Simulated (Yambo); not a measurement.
**How GW settings move the gap: GaS monolayer**

G0W0@PBE for a free-standing GaS monolayer (symmetry P-6m2, slab cell 18.2 Å high) in Yambo. Reference settings: 6×6×1 Γ-centred k mesh, bands 9 to 196 and a 8 Ry block in the screening, 196 bands in G with the Bruneval-Gonze terminator, plasmon pole fitted at 27.2 eV, slab-truncated Coulomb interaction, stochastic integration of W near q = 0. The PBE gap (0, 0.167) → M on this mesh is 2.55 eV; G0W0 gaps are taken between the same points.

| change from the reference | G0W0 gap (0, 0.167) → M (eV) | shift of the valence edge (eV) | rough Yambo cost |
|---|---|---|---|
| reference settings | 4.03 | -0.97 | 1 |
| 111 bands in W, 111 bands in G | 4.05 | -0.85 | within a factor of two |
| 111 bands in G | 4.04 | -0.95 | – |
| 5 Ry block | 3.99 | -0.91 | within a factor of two |
| no terminator | 4.02 | -0.85 | – |

The reference isn't shown to be the converged limit. Costs are rough (shared machines), scaled to the same edge states, and given only for runs that recompute the screening.

Spin-orbit splittings are left out.

Geometry relaxed with PBEsol; primitive cell a = b = 3.5702 Å, c = 18.2000 Å, α = β = 90.00°, γ = 120.00°.

A shift is the quasiparticle energy of the state minus its PBE energy.

The potentials are those of PseudoDojo's stringent table.
